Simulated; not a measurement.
## How far is PAW off for LaTl?

```
La Tl
1.0
     3.97238    0.00000    0.00000
     0.00000    3.97238    0.00000
     0.00000    0.00000    3.97238
La Tl
1 1
Direct
  0.00000 0.00000 0.00000
  0.50000 0.50000 0.55035
```

Atom numbers follow the list: La1, Tl2.

The cell is the one relaxed in the Materials Project (mp-11488), not relaxed further here; entries there can be hypothetical. The listed cell was then made from it by scaling, straining or moving an atom.

No spin–orbit coupling, which matters for the heavy atoms here.

All numbers are computed: DFT, LDA, PAW with the program's default frozen-core files, scalar-relativistic; DFT, LDA, all-electron LAPW, scalar-relativistic.

For PAW: a Γ-centred 9×9×9 k mesh, Fermi–Dirac smearing of 0.08 eV, cutoff 420 eV, no spin polarisation; the PAW files were made with PBE, and the program remakes their frozen cores for this functional. LAPW targets a basis error of 1 meV/atom. The runs share mesh, smearing and spin set-up. Plane-wave (PAW) pressures include the program's estimate of the Pulay term.

Stress and pressure are positive in compression.

The change that made this cell: atom 2 (Tl) moved by (0.0000, 0.0000, 0.2000) Å.

PAW results:

```json
{"quantity": "pressure (GPa)", "PAW": "-3.25"}
{"quantity": "stress xx (GPa)", "PAW": "-3.22"}
{"quantity": "stress zz (GPa)", "PAW": "-3.29"}
{"quantity": "force on La1, z (eV/Å)", "PAW": "0.291"}
{"quantity": "force on Tl2, z (eV/Å)", "PAW": "-0.291"}
```

(1) What does LAPW (all electrons) give for the same quantities?

## Answers

(1) 
```
              quantity    LAPW
        pressure (GPa)   -3.22
       stress xx (GPa)   -3.20
       stress zz (GPa)   -3.27
force on La1, z (eV/Å)   0.291
force on Tl2, z (eV/Å)  -0.291
```

Of two timed runs behind this (inputs of 2 atoms), the shorter needed 10 s of wall time and the longer 51 s, on one thread (processor not recorded). The program was a development build.
